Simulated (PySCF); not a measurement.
## CHF2+ cation (charge +1, singlet; connectivity F[CH]F): values from several kinds of calculation

**Molecular properties.** Highest occupied level: -23.32 eV (M06-2X/def2-TZVPD, PySCF) [1]. Highest occupied level: -19.34 eV (PBE/def2-TZVPD, PySCF) [2]. Highest occupied level: -21.37 eV (PBE0/def2-TZVPD, PySCF) [2]. Highest occupied level: -23.89 eV (ωB97X/def2-TZVPD, PySCF) [1]. Mean static polarisability: 11.9 bohr³ (M06-2X/def2-TZVPD, PySCF) [1]. Mean static polarisability: 12.5 bohr³ (PBE/def2-TZVPD, PySCF) [2]. Mean static polarisability: 12.0 bohr³ (PBE0/def2-TZVPD, PySCF) [2]. Mean static polarisability: 12.1 bohr³ (ωB97X/def2-TZVPD, PySCF) [1]. Orbital gap: 13.48 eV (M06-2X/def2-TZVPD, PySCF) [1]. Orbital gap: 7.02 eV (PBE/def2-TZVPD, PySCF) [2]. Orbital gap: 10.31 eV (PBE0/def2-TZVPD, PySCF) [2]. Orbital gap: 15.40 eV (ωB97X/def2-TZVPD, PySCF) [1].

[1] gas phase, geometry B3LYP-D3(BJ)/def2-TZVP. [2] gas phase, geometry PBE0-D3(BJ)/def2-TZVP.

Each value carries the errors of the level beside it; levels differ from row to row.
